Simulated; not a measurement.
An input:

Input:
```yaml
crystal:
  lattice:
    - [4.4357920257, 0.0, 0.0]
    - [-2.2178960129, 3.8415085802, 0.0]
    - [0.0, 0.0, 2.5221133979]
  atoms:
    - { symbol: C, position: [0.4478916905, 0.8957833809, 0.25] }
    - { symbol: C, position: [0.1042166191, 0.5521083095, 0.25] }
    - { symbol: C, position: [0.4478916905, 0.5521083095, 0.25] }
    - { symbol: C, position: [0.5521083095, 0.1042166191, 0.75] }
    - { symbol: C, position: [0.8957833809, 0.4478916905, 0.75] }
    - { symbol: C, position: [0.5521083095, 0.4478916905, 0.75] }
kpoints:
  mp_grid: { grid: [7, 7, 11] }
hamiltonian:
  xc: r2scan
  pseudopotentials: { kind: paw }
scf:
  occupations: { method: gaussian, width: 0.01 }
relax:
  f_tol: 0.002
  max_steps: 60
  cell: { stress_tol: 0.03 }
output: { eigenvalues: true }
```

### Question
How many symmetry operations and irreducible k-points will the run report?

### Answer
24 operations, 48 of 539 k-points.

### Question
With a cutoff of 500 eV, how many plane waves at Γ?

### Answer
1107.

It took very roughly 9 core-seconds on shared server cores.

Space group P6_3/mmc. The start of the workflow was typed in or built on a structure type. Its sites differ from those of the usual phase in this space group: another stacking or structure type. Symmetry was held in the r²SCAN relaxation; its stability against distortions is not shown here.

Potentials: the later of the program's two PAW sets.

The program is a plane-wave DFT code.
